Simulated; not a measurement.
## PbO2 — field gradients at the nuclei

The cell is a COD entry, its atoms then relaxed with PBE in this cell.

Space group P4_2/mnm (No. 136); a = 4.9578, c = 3.3878 Å.

```csv
site,Wyckoff,site symmetry,x,y,z
Pb,2a,m.mm,0.0000,0.0000,0.0000
O,4f,m.2m,0.3067,0.3067,0.0000
```

One atom of each set is listed.

Method: Kohn–Sham DFT, r2SCAN, plane waves and PAW, scalar-relativistic, 500 eV cutoff, Γ-centred 5×5×7 k-points, Fermi–Dirac smearing 0.02 eV.

C_Q = eQV_zz/h, which is 24.18 MHz for Q = 1 b and V_zz = 10²¹ V/m²; η = (V_xx − V_yy)/V_zz.

¹⁷O: I = 5/2, Q = -25.58 mb. Quadrupole moments are those of Pyykkö's year-2017 table.

| site | atoms | first shell | V_xx, V_yy, V_zz (10²¹ V/m²) | η | C_Q (MHz) |
| --- | --- | --- | --- | --- | --- |
| Pb | 2 | 6 O at 2.15–2.17 Å | -3.39, -9.88, 13.27 | 0.49 | – |
| O | 4 | 3 Pb at 2.15–2.17 Å | 5.08, 7.48, -12.56 | 0.19 | 7.77 |

At O V_zz stands upright on the plane through its three neighbours (within 1°).

Pb has no stable isotope with a ground-state quadrupole moment in the table, so no C_Q is given.

Spin–orbit coupling is left out, which by the program's warning shifts gradients at and beside heavy atoms such as Pb by some per cent, and by up to a factor of two. With a gap of 0.14 eV under a smearing of 0.02 eV the band edges are partly filled, so small gradients can hang on the smearing and the k-mesh.

Hardware: 1 thread of Arm Neoverse V2 (aarch64; 28 cores open to the job, memory cap 3.0 GiB, no GPU), a shared host with a load of 1.0 a core. Wall time 15 s, CPU time 15 s, peak memory 0.56 GiB.
